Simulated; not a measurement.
In the unnamed program at the PBE level (PAW), SiO2 in the hexagonal phase (P6_222; Si on 3c, O on 6j) relaxes to a = 5.105 Å, c = 5.585 Å. Si has 4 nearest neighbours from 1.62 Å (tetrahedral); O has 2 nearest neighbours from 1.62 Å (bent). Its formation energy from the elements is -2756 meV/atom, with no fitted shifts.

The Kohn–Sham gap is 5.54 eV (indirect). The valence maximum lies on the Γ–A line, 83 % of the way from Γ and the conduction minimum at Γ. Electrons at the band edge weigh 0.52 mₑ (isotropic). The hole mass is 2.3, 3.3, 3.3 mₑ (principal values).

An equation-of-state fit gives a bulk modulus of 132 GPa.

This is a known high-temperature phase of the composition, computed here at zero pressure and temperature. The PBE relaxation kept the symmetry of its start; its stability against distortions is not shown here. The references are the lowest solids computed at this level, not always the standard phases (solids in place of the gases).

Potentials: the later of the program's two PAW sets.
